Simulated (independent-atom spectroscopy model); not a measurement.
X-ray optical constants of YbZn

Material: YbZn, density 8.284 g/cm³ (from a cell in the Crystallography Open Database). Calculated from Henke scattering factors for independent atoms, n = 1 − δ + iβ; rough below about 100 eV and near edges. The attenuation length counts photoabsorption alone, and no critical angle is given where β exceeds 0.3 δ.

```csv
hν (eV),δ,β,attenuation length (μm),critical angle (°)
58.6,3.783e-02,7.853e-02,0.0214,–
277,7.527e-03,6.040e-03,0.0590,–
346,5.512e-03,3.756e-03,0.0759,–
676.8,1.859e-03,7.095e-04,0.205,–
1253.6,5.684e-04,2.328e-04,0.338,–
4360,7.264e-05,1.070e-05,2.12,0.691
4510.8,6.784e-05,9.490e-06,2.30,0.667
6403.8,3.312e-05,2.743e-06,5.62,0.466
8047.8,2.030e-05,1.207e-06,10.2,0.365
10200,1.246e-05,2.155e-06,4.49,0.286
```

The total electron density is 2.09 per Å³.
